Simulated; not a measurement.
GePd in space group P6/mmm (No. 191; Pd on 3f, Ge on 1a, Ge on 2d) at seven volumes, LDA in a plane-wave PAW code, shape and atoms relaxed at each. One row is withheld.

| V (Å³/atom) | P (GPa) |
|---|---|
| 15.431 | 16.76 |
| 15.940 | 10.12 |
| 16.449 | 4.59 |
| 16.957 | 0.00 |
| 17.466 | -3.85 |
| 17.975 | -7.10 |
| 18.483 | ? |

Task: Fit the shown pressures and predict the withheld one.

Result: P = (3/2)B₀(x^(7/2) − x^(5/2))[1 + (3/4)(B′ − 4)(x − 1)] with x = (V₀/V)^(2/3). Least squares on the six rows gives V₀ = 16.956 Å³/atom, B₀ = 140 GPa, B′ = 4.99. At V = 18.483, x = 0.9441 and P = -9.74 GPa. The run itself gave -9.78 GPa.

A made-up cell: these elements were put on the sites of a structure type; neither database checked (COD, Materials Project) lists it. COD files the formula under space group No. 62, so this cell is another polymorph or a model. Whether it is the stable phase at ambient conditions was not checked. Symmetry was held in the LDA relaxation. At this level the phase is dynamically unstable (imaginary phonons). The run is not spin-polarised.

Potentials: the later of the program's two PAW sets.
